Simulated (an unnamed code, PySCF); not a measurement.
Name substances whose values fall in all of these windows: highest occupied level -23 to -17 eV (HF/def2-TZVPD, PySCF); vertical ionisation energy (to the doublet) 16 to 23 eV (CCSD(T)/CBS(def2-TZVPPD,def2-QZVPPD), the unnamed code); orbital gap 9.8 to 13 eV (HF/def2-TZVPD, PySCF).

Several could match; the four computed here: 

```json
[
 {"substance": "BeCl+ (SMILES [Be+][Cl])", "highest occupied level": "-19.17 eV", "vertical ionisation energy (to the doublet)": "19.12 eV", "orbital gap": "11.17 eV", "conditions": "gas phase, geometry B3LYP-D3(BJ)/def2-TZVPD; geometry B3LYP-D3(BJ)/def2-TZVP (unnamed code). Frozen core, no spin-orbit coupling"},
 {"substance": "ClZn+ (SMILES [Cl][Zn+])", "highest occupied level": "-17.77 eV", "vertical ionisation energy (to the doublet)": "17.64 eV", "orbital gap": "9.99 eV", "conditions": "gas phase, geometry PBE0-D3(BJ)/def2-TZVP; geometry B3LYP-D3(BJ)/def2-TZVP (unnamed code). Frozen core, no spin-orbit coupling"},
 {"substance": "HBe+ (SMILES [BeH+])", "highest occupied level": "-20.32 eV", "vertical ionisation energy (to the doublet)": "20.48 eV", "orbital gap": "12.48 eV", "conditions": "gas phase, geometry PBE0-D3(BJ)/def2-TZVPD; geometry B3LYP-D3(BJ)/def2-TZVP (unnamed code). Frozen core, no spin-orbit coupling"},
 {"substance": "FSn+ (SMILES [F][Sn+])", "highest occupied level": "-19.06 eV", "vertical ionisation energy (to the doublet)": "19.05 eV", "orbital gap": "12.70 eV", "conditions": "gas phase, geometry PBE0-D3(BJ)/def2-TZVP; geometry B3LYP-D3(BJ)/def2-TZVP (unnamed code). Frozen core, no spin-orbit coupling"}
]
```

Stability and synthesis are not judged here.
